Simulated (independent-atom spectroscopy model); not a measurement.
Ion backscattering of Sc₆Ga₁₆Rh₇

Material: Sc₆Ga₁₆Rh₇, density 7.19 g/cm³ (from a DFT-relaxed cell). Calculated for a thin film: kinematic factor at the mean atomic weight, Rutherford cross section in the laboratory frame with L'Ecuyer screening, area = atoms × cross section. Energy loss, isotope splitting and nuclear resonances are left out, resolution is ideal, and atoms about as light as the ion give no peak.

Conditions: 0.2 MeV ¹H ions, scattering angle 160°.

```csv
energy (keV),assignment,relative intensity,kinematic factor,cross section (b/sr)
183.3,Sc,17.4,0.9167,15.0
189.1,Ga,100.0,0.9455,32.3
192.5,Rh,90.8,0.9627,67.0
```

**Question.** How do the shares of the listed intensity compare with the atomic fractions?

**Answer.** Ga: 48.0 % of the intensity, 55.2 % of the atoms; Rh: 43.6 % of the intensity, 24.1 % of the atoms; Sc: 8.3 % of the intensity, 20.7 % of the atoms. The Rutherford cross section grows roughly as Z².
